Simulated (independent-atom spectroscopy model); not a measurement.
Ba₃PbO: microprobe k-ratios

Material: Ba₃PbO, density 6.485 g/cm³ (from a cell in the Crystallography Open Database). Simulated microprobe data: single-scattering Monte Carlo (8000 tracks, Dirac elastic cross sections, Joy-Luo stopping), k-ratios against notional pure-element standards, absorption on the way out, no fluorescence or Coster-Kronig feeding. H to Be give no line. Absorption of lines under 1 keV comes from tables that are poor there, so their k-ratios are uncertain by tens of per cent; lines near an edge of the matrix are ill-defined too.

Beam 10 keV at normal incidence, take-off angle 52.5°.

```
 line  mass share (%)  k-ratio  k / mass fraction  escaping fraction  mean depth (nm)
Ba Lα            64.9    0.647               1.00               0.96              110
Pb Mα            32.6    0.288               0.88               0.87              140
 O Kα             2.5   0.0239               0.95               0.51              160
```

Run: 0.59 s of CPU time on 1 thread of Intel(R) Xeon(R) Processor @ 2.60GHz (shared host), peak memory 0.87 GiB. The time includes the standards where they had not yet been cached.
